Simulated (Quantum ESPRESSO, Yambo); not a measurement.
## ZnO at +2 % isotropic strain: DFT and GW levels

Space group F-43m (No. 216); a = 4.6340 Å, b = 4.6340 Å, c = 4.6340 Å, α = 90.00°, β = 90.00°, γ = 90.00°

```
atom  site  symmetry       x       y       z
----  ----  --------  ------  ------  ------
O       4a      -43m  0.0000  0.0000  0.0000
Zn      4c      -43m  0.2500  0.2500  0.2500
```
(The calculation used a cell of 2 atoms; values per cell refer to that cell.)

The PBEsol cell relaxed from Materials Project entry mp-1986 was given an isotropic strain of +2 % on all lattice vectors, and the atoms were relaxed again.

Starting point: PBEsol (pw.x of Quantum ESPRESSO, ONCV potentials, no spin-orbit coupling). G0W0 in Yambo: 6×6×6 Γ-centred k mesh, bands 5 to 61 and a 10 Ry block in the screening, 61 bands in G with the Bruneval-Gonze terminator, plasmon pole fitted at 27.2 eV.

| Quantity | Result |
|---|---|
| PBEsol gap along the band path | 0.58 eV |
| PBEsol gap between the mesh's edge points (Γ → Γ) | 0.58 eV |
| G0W0 gap between the same points | 1.75 eV |

```tsv
k point	band	E PBEsol (eV)	E QP (eV)	shift (eV)	Z
Γ	VB	0.00	-0.83	-0.83	0.77
Γ	CB	0.58	0.92	0.34	0.82
L	VB	-0.75	-1.65	-0.90	0.77
L	CB	5.26	5.97	0.71	0.82
X	VB	-2.09	-3.10	-1.01	0.77
X	CB	5.15	5.61	0.46	0.83
```

Energies count from the PBEsol valence-band maximum.

Convergence of the G0W0 settings was not tested. Oxides, nitrides and fluorides with a shallow 3d shell are known to need far more bands and larger blocks.

This is not the ordinary phase of the substance.
